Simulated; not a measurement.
Polymorphs of Al, each relaxed with plane-wave PAW r²SCAN:

A: simple cubic (Pm-3m), a = b = c = 2.7079 Å, α = β = γ = 90.00°

B: stacking of 11 close-packed layers, one atom each per cell (P-3m1), a = b = 2.8280 Å, c = 25.3360 Å, α = β = 90.00°, γ = 120.00°

C: cubic Laves (C15, MgCu₂ type) with Al on all sites (Fd-3m), a = 7.3775 Å, b = 7.3775 Å, c = 7.3775 Å, α = 90.00°, β = 90.00°, γ = 90.00°

D: diamond (Fd-3m), a = 6.0314 Å, b = 6.0314 Å, c = 6.0314 Å, α = 90.00°, β = 90.00°, γ = 90.00°

E: A15 (β-W type) (Pm-3n), a = 5.071 Å, b = 5.071 Å, c = 5.071 Å, α = 90.00°, β = 90.00°, γ = 90.00°

F: I4/mcm, 8 atoms per cell, all on one kind of site, a = b = 8.136 Å, c = 2.719 Å, α = β = γ = 90.00°

### Question
Rank these by energy per atom at 0 K (lowest first), as r²SCAN gives it.

### Answer
B (+0 meV/atom), E (+85 meV/atom), C (+177 meV/atom), F (+243 meV/atom), A (+447 meV/atom), D (+810 meV/atom)

Constructed cells (a structure type filled with these elements, in neither database checked): A; F. Typed or built starts, not in the databases checked: B; C; D; E. Not the usual ambient phase: A; B; C; D; E; F. Unstable at this level: A; D. All cells were relaxed under the symmetry of their starts (and spin orders); stability against distortions was not tested throughout.

Energies hold the estimated change up to a 700 eV cutoff; steps of a few meV lie near the error of the meshes.

Potentials: the later of the program's two PAW sets.
